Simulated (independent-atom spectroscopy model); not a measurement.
# Simulated characterisation of LaCuSeO

Density 6.788 g/cm³ (from a cell in the Crystallography Open Database); formula mass 297 g/mol; mass fractions La 46.7 %, Cu 21.4 %, Se 26.5 %, O 5.4 %.

**Electron-excited X-ray lines.** Calculated thin-foil intensities (RBEB ionisation, xraylib yields and rates) for an ideal detector. Only a fixed set of main lines is modelled (Kα, Kβ; from Sc Lℓ, Lη, Lα, Lβ1-4,6,15, Lγ1-3; from Gd Mα and Mβ, which are rough), and Siegbahn partners within 80 eV are merged at their weighted mean. Lines under 0.5 % are left out.

Conditions: 300 keV beam, spectrum up to 20 keV.

```
energy (keV)  assignment  relative intensity
       0.525     O Kα1,2                50.1
       0.811       Cu Lℓ                 6.1
       0.831       Cu Lη                 1.4
       0.929    Cu Lα1,2                97.8
       0.949      Cu Lβ1                25.2
       1.023    Cu Lβ3,4                 4.9
       1.204       Se Lℓ                 4.5
       1.245       Se Lη                 1.7
       1.379    Se Lα1,2               100.0
       1.419      Se Lβ1                42.8
       1.490    Se Lβ3,4                 5.9
       4.121       La Lℓ                 3.7
       4.529       La Lη                 1.2
       4.649    La Lα1,2                95.2
       5.042      La Lβ1                42.3
       5.062      La Lβ4                 6.5
       5.143      La Lβ3                10.0
       5.212      La Lβ6                0.84
       5.384   La Lβ2,15                15.6
       5.792      La Lγ1                 7.1
       6.069    La Lγ2,3                 3.9
       8.041    Cu Kα1,2                99.0
       8.905    Cu Kβ1,3                13.3
      11.208    Se Kα1,2                81.4
      12.494    Se Kβ1,3                12.2
      12.652      Se Kβ2                0.67
```

**X-ray fluorescence.** Calculated with the Sherman equation for a thick sample under monochromatic light: primary fluorescence only, ideal detector. Only a fixed set of main lines is modelled (Kα, Kβ; from Sc Lℓ, Lη, Lα, Lβ1-4,6,15, Lγ1-3; from Gd Mα and Mβ, which are rough), and Siegbahn partners within 80 eV are merged at their weighted mean. Lines under 1 keV or 0.3 % are left out.

Conditions: 59.54 keV photons, incidence 90°, take-off 30° from the surface.

```tsv
energy (keV)	assignment	relative intensity	depth (μm)
4.649	La Lα1,2	0.46	2.5
8.041	Cu Kα1,2	0.37	3.7
11.208	Se Kα1,2	1.6	6.5
12.494	Se Kβ1,3	0.31	8.6
33.034	La Kα2	53.0	64
33.442	La Kα1	100.0	66
37.720	La Kβ3	12.8	84
37.801	La Kβ1	25.0	84
38.728	La Kβ2	8.6	88
```

The depth is the 1/e sampling depth of each line in this geometry.

**Photon attenuation.** Mixture-rule values, computed from tabulated elemental coefficients (Elam et al. 2002): photoabsorption, coherent and incoherent scattering.

```csv
hν (keV),μ/ρ (cm²/g),half-value layer (mm),photo (%),coherent (%),incoherent (%)
7.81,210.7,0.00485,98.7,1.3,0.0
7.98,199.5,0.00512,98.6,1.4,0.0
17.48,49.71,0.0205,97.5,2.3,0.2
20,34.63,0.0295,96.9,2.8,0.3
30,11.51,0.0887,94.2,4.9,1.0
34.7,7.730,0.132,92.7,5.8,1.5
50,8.356,0.122,95.5,3.1,1.4
100,1.354,0.754,85.5,5.9,8.6
200,0.2842,3.59,56.4,8.0,35.6
511,0.09004,11.3,14.1,4.2,81.7
```
